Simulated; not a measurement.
Cm₃Al (antiAuCu3 structure)

Method: PBEsol, scalar-relativistic; collinear spin; PAW, 420 eV, 8×8×8 k-mesh, Gaussian smearing of 0.05 eV; PAW files: the program's generated set soft_2.

```cif
data_structure
_symmetry_space_group_name_H-M 'Pm-3m'
_symmetry_Int_Tables_number 221
_cell_length_a 4.6412
_cell_length_b 4.6412
_cell_length_c 4.6412
_cell_angle_alpha 90.000
_cell_angle_beta 90.000
_cell_angle_gamma 90.000
_cell_volume 99.98
loop_
_atom_site_label
_atom_site_type_symbol
_atom_site_symmetry_multiplicity
_atom_site_Wyckoff_symbol
_atom_site_fract_x
_atom_site_fract_y
_atom_site_fract_z
_atom_site_occupancy
Cm1 Cm 3 c 0.00000 0.50000 0.50000 1
Al1 Al 1 a 0.00000 0.00000 0.00000 1
```

This is a trial structure made by placing the elements on a prototype's sites, so it needn't be the stable form.

Magnetic state: ferromagnetic, site spin moments Cm 6.84; Al -0.09 μB.

Task: Which orbitals carry the states at the Fermi level, and how many states are there?

Result: Within 0.1 eV of it: Cm 6d 52 %, Cm 5f 34 %, Al 3p 9 % (shares among the projected shells; no valence p shell of Cm is among them). The density of states at the Fermi level is about 6.1 states/eV per cell, averaged over 0.3 eV.

Density of states (tetrahedra, averaged over 0.3 eV; states/eV per cell of 4 atoms; energy in eV from the Fermi level; projections on Löwdin-orthogonalised atomic orbitals, summed over sites):

| E | total | Cm 5f up | Cm 5f down | Cm 6d up | Cm 6d down | Al 3p |
| --- | --- | --- | --- | --- | --- | --- |
| -5.80 | 0.4 | 0.0 | 0.0 | 0.0 | 0.0 | 0.0 |
| -5.50 | 0.6 | 0.0 | 0.0 | 0.1 | 0.0 | 0.0 |
| -5.20 | 1.3 | 0.0 | 0.0 | 0.3 | 0.1 | 0.0 |
| -4.90 | 2.0 | 0.1 | 0.0 | 0.5 | 0.3 | 0.0 |
| -4.60 | 1.4 | 0.0 | 0.0 | 0.1 | 0.4 | 0.0 |
| -4.30 | 0.2 | 0.0 | 0.0 | 0.0 | 0.1 | 0.0 |
| -4.00 | 0.3 | 0.0 | 0.0 | 0.1 | 0.0 | 0.0 |
| -3.70 | 1.7 | 0.4 | 0.0 | 0.6 | 0.0 | 0.2 |
| -3.40 | 1.1 | 0.4 | 0.0 | 0.3 | 0.0 | 0.2 |
| -3.10 | 18.5 | 16.6 | 0.0 | 1.0 | 0.1 | 0.3 |
| -2.80 | 25.9 | 23.4 | 0.0 | 1.0 | 0.4 | 0.5 |
| -2.50 | 27.6 | 25.1 | 0.0 | 0.7 | 0.6 | 0.5 |
| -2.20 | 2.3 | 1.3 | 0.0 | 0.4 | 0.2 | 0.2 |
| -1.90 | 2.6 | 0.6 | 0.0 | 0.9 | 0.3 | 0.4 |
| -1.60 | 3.0 | 0.2 | 0.1 | 0.5 | 1.1 | 0.6 |
| -1.30 | 3.4 | 0.2 | 0.2 | 1.3 | 0.9 | 0.4 |
| -1.00 | 4.9 | 0.3 | 0.3 | 1.9 | 1.3 | 0.7 |
| -0.70 | 4.6 | 0.2 | 0.5 | 1.3 | 1.4 | 0.8 |
| -0.40 | 3.4 | 0.1 | 0.4 | 1.3 | 0.8 | 0.4 |
| -0.10 | 5.4 | 0.1 | 1.4 | 1.4 | 1.7 | 0.5 |
| 0.20 | 9.8 | 0.1 | 5.5 | 1.4 | 1.8 | 0.6 |
| 0.50 | 9.0 | 0.0 | 6.9 | 0.7 | 0.9 | 0.2 |
| 0.80 | 17.4 | 0.1 | 14.7 | 1.0 | 1.0 | 0.2 |
| 1.10 | 17.9 | 0.1 | 15.7 | 1.1 | 0.6 | 0.2 |
| 1.40 | 20.5 | 0.1 | 16.3 | 2.6 | 0.7 | 0.4 |
| 1.70 | 5.9 | 0.1 | 2.4 | 1.8 | 0.7 | 0.5 |
| 2.00 | 4.0 | 0.0 | 1.6 | 0.8 | 1.1 | 0.3 |
| 2.30 | 1.9 | 0.0 | 0.6 | 0.3 | 0.8 | 0.1 |
| 2.60 | 2.5 | 0.0 | 0.5 | 0.7 | 0.9 | 0.1 |
| 2.90 | 5.4 | 0.0 | 0.8 | 1.2 | 2.5 | 0.4 |
| 3.20 | 4.7 | 0.0 | 0.5 | 1.7 | 1.5 | 0.3 |
| 3.50 | 3.2 | 0.0 | 0.2 | 1.7 | 0.7 | 0.1 |
| 3.80 | 2.8 | 0.0 | 0.1 | 1.7 | 0.3 | 0.1 |
| 4.10 | 3.2 | 0.0 | 0.1 | 1.7 | 0.8 | 0.1 |
| 4.40 | 4.9 | 0.0 | 0.2 | 1.7 | 1.8 | 0.1 |
| 4.70 | 4.2 | 0.0 | 0.1 | 1.6 | 1.4 | 0.1 |
| 5.00 | 4.0 | 0.0 | 0.1 | 1.4 | 1.5 | 0.1 |

Without a U the 5f levels of Cm lie too near the Fermi level, so their share of the states there, and what hangs on it, is overstated. No spin–orbit coupling, a notable omission for heavy elements. The run wasn't fully tested for a lower electronic state. The program found that the saved state from which it went on wasn't the lowest. Site moments are of spin, integrated over atomic spheres. No antiparallel order was tried.

Run time: the run behind this (4 atoms in its input, 2 SCF iterations) took 37 s of wall time on 4 threads (processor not recorded). The program was a development build.
